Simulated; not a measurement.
# A run on Rb2Ba8LiSb6O2

```yaml
crystal:
  lattice:
    - [9.1996526409, 0.0, 0.0]
    - [-0.1593297821, 9.3335634706, 0.0]
    - [-4.4248530349, -4.2665609751, 8.2625120837]
  atoms:
    - { symbol: Rb, position: [0.008227, 0.002095, 0.005315] }
    - { symbol: Rb, position: [0.440667, 0.427082, 0.914791] }
    - { symbol: Ba, position: [0.512709, 0.69112, 0.696208] }
    - { symbol: Ba, position: [0.190499, 0.976991, 0.685918] }
    - { symbol: Ba, position: [0.848054, 0.06277, 0.340856] }
    - { symbol: Ba, position: [0.992338, 0.530246, 0.717564] }
    - { symbol: Ba, position: [0.491596, 0.309289, 0.297291] }
    - { symbol: Ba, position: [0.697512, 0.20071, 0.697403] }
    - { symbol: Ba, position: [0.005966, 0.495372, 0.30834] }
    - { symbol: Ba, position: [0.303288, 0.794297, 0.295092] }
    - { symbol: Li, position: [0.670749, 0.714297, 0.186958] }
    - { symbol: Sb, position: [0.854731, 0.63729, 0.015178] }
    - { symbol: Sb, position: [0.612968, 0.103903, 0.995002] }
    - { symbol: Sb, position: [0.120013, 0.371523, 0.999165] }
    - { symbol: Sb, position: [0.415321, 0.876665, 0.021879] }
    - { symbol: Sb, position: [0.258484, 0.245609, 0.488821] }
    - { symbol: Sb, position: [0.751768, 0.758329, 0.496261] }
    - { symbol: O, position: [0.758111, 0.282747, 0.513598] }
    - { symbol: O, position: [0.252715, 0.741094, 0.49936] }
kpoints:
  mp_grid: { grid: [4, 4, 4] }
scf:
  occupations: { method: fermi_dirac, width: 0.05 }
  mixing: { algorithm: broyden, beta: 1.5, ndim: 1, preconditioner: none }
  max_iter: 50
hamiltonian:
  xc: pbe
  pseudopotentials: { kind: paw }
output:
  forces: true
  stress: true
  populations: true
  efg:
    quadrupole_moments_barn: { Rb: 0.1335, Ba: 0.236, Li: -0.0401, Sb: -0.543, O: -0.02558 }
    contact_densities: true
```

```sh
dft run input.yaml --threads 2 --pin off --max-ram 5120MiB --backend cpu --events-out ev --progress --plain --runs-dir out
```

Task: What happens when this input is run?

Result: The program refused the input. The input holds mixing far too strong. The program says:

```
Error: invalid value for `scf.mixing.beta`: must be finite and in (0, 1]; got 1.5
```

Against a sound input the change was `scf.mixing`: not typed → {algorithm: broyden, beta: 1.5, ndim: 1, preconditioner: none}; `scf.max_iter`: not typed → 50.

With the sound settings the run converges and gives V_zz (10²¹ V/m²) Rb1 3.38 (η 0.92), Rb2 4.77 (η 0.76), Ba3 -12.89 (η 0.20), Ba4 -10.23 (η 0.80), Ba5 -10.08 (η 0.86), Ba6 8.86 (η 0.81), among others; a site carries the number of its first atom in the input. The run finds no gap above 0.1 eV (a metal, or nearly one), so the gradients can move by 10 % or more with the k-mesh. Without spin–orbit coupling (the program notes it for Ba, Rb and Sb) the gradients can shift by some per cent, and by up to a factor of two, as the program warns. With these PAW files V_zz is typically within 2 to 3 % of all-electron values, but misses above 10 % occur on Li, Sb.
